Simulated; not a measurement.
TiPbO$_{3}$ (P4mm), relaxed and computed with several functionals (plane waves, PAW).

```tsv
functional	a (Å)	c (Å)	V (Å³/atom)	gap (eV)
HSE06	3.808	4.689	13.60	3.22
PBEsol	3.859	4.270	12.72	1.71
LDA	3.855	4.054	12.05	1.57
PBE	3.839	4.783	14.10	1.98
```

Relaxed far from the usual cell of the phase: TiPbO3, P4mm (Ti on 1b, Pb on 1a, O on 2c, O on 1b) with HSE06; TiPbO3, P4mm (Ti on 1b, Pb on 1a, O on 2c, O on 1b) with PBE. All cells were relaxed under the symmetry of their starts (and spin orders); stability against distortions was not tested throughout. Named crystals with no word on spin ran without spin polarisation. Spin–orbit coupling is left out wherever it is not named.

Potentials: the earlier of the program's two PAW sets. The files were generated under PBE; for other functionals the program regenerates the frozen cores, and for LDA and PBEsol the local potential too.

The program is a plane-wave DFT code.
